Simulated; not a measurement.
Si2Ni (fluorite or antifluorite type, Fm-3m), plane-wave PAW PBEsol, all energies at zero smearing, with the estimated change up to a 700 eV cutoff added, with one set of potentials and settings (totals compare only within such a set). Cell of 3 atoms (2 Si, 1 Ni): -7049.327 eV.

```
element                             reference phase  E (eV/atom)
-------  ------------------------------------------  -----------
Si                       Fd-3m, 2 atoms in the cell    -621.4938
Ni       Fm-3m, 1 atoms in the cell, spin-polarised   -5804.9838
```

Formation energy per atom, worked out: (-7049.327 − 2×(-621.4938) − 1×(-5804.9838))/3 = -0.452 eV/atom (-44 kJ per mol of atoms), at 0 K, without zero-point energy or fitted corrections.

Symmetry was held in the PBEsol relaxation; of distortions, only those at the zone centre were tested. No spin polarisation was allowed. The references are the lowest solids computed at this level, not always the standard phases.

Potentials: the earlier of the program's two PAW sets. The files were generated under PBE; for other functionals the program regenerates the frozen cores, and for LDA and PBEsol the local potential too.
